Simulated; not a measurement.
TiTe₂:
Space group P-3m1 (No. 164); a = b = 3.793 Å, c = 6.647 Å, α = β = 90.00°, γ = 120.00°

```
atom  site  symmetry       x       y       z
----  ----  --------  ------  ------  ------
Ti      1a      -3m.  0.0000  0.0000  0.0000
Te      2d       3m.  0.3333  0.6667  0.2545
```

Relaxed with r²SCAN+D4.

Decompose the optical modes at the zone centre into irreducible representations, and say which are infrared and Raman allowed.

Point group -3m: Γ_opt = A1g + A2u + Eg + Eu. Infrared: A2u, Eu. Raman: A1g, Eg.

Assign frequencies (DFPT, plane-wave PAW r²SCAN+D4).

Eg 102, A1g 145, Eu 166, A2u 269 cm⁻¹.

The r²SCAN+D4 relaxation kept the symmetry of its start; of distortions, only those at the zone centre were tested. The run is not spin-polarised. As this level gives no gap, phonon frequencies hold no LO–TO term and depend on the k-mesh and smearing (Fermi–Dirac, 0.1 eV here). Spin–orbit coupling is left out wherever it is not named.

Potentials: the later of the program's two PAW sets.
